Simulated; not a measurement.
CuW2:
```
CuW2
1.0
    4.41878     0.00000     0.00000
   -2.20939     3.82678     0.00000
    0.00000     0.00000    26.00000
Cu W
1 2
Direct
  0.00000   0.00000   0.50000
  0.33333   0.66667   0.50000
  0.66667   0.33333   0.50000
```
Free-standing layer in the xy plane with vacuum along z and no interaction between images.

Relaxed with r²SCAN+D4. Special points in fractions of this cell's reciprocal vectors: Γ (0.000, 0.000, 0.000); M (0.500, 0.000, 0.000); K (0.333, 0.333, 0.000).

Problem. List the band energies nearest the Fermi level at these points for plane-wave PAW r²SCAN+D4.

Solution. In eV from the Fermi level; about four levels below and three above (degenerate sets whole), none deeper than 8.9 eV; points with the same levels are listed once.

```json
[
 {"k": "Γ", "below": "-1.17 -1.17 -0.65 -0.14 -0.14", "above": "0.22 2.23 2.60 2.60"},
 {"k": "M", "below": "-1.87 -0.85 -0.41 -0.08", "above": "0.93 1.12 3.13"},
 {"k": "K", "below": "-2.52 -2.42 -1.43 -1.43", "above": "0.25 0.25 0.30"}
]
```

Space group P6/mmm. The layer was typed in or built on a layer type; whether it exists free-standing was not checked. It is flat by the symmetry kept. Symmetry was held in the r²SCAN+D4 relaxation; its stability against distortions is not shown here. The run is not spin-polarised. The pairwise dispersion correction was not fitted to metals. Spin–orbit coupling is left out wherever it is not named.

Potentials: the later of the program's two PAW sets.
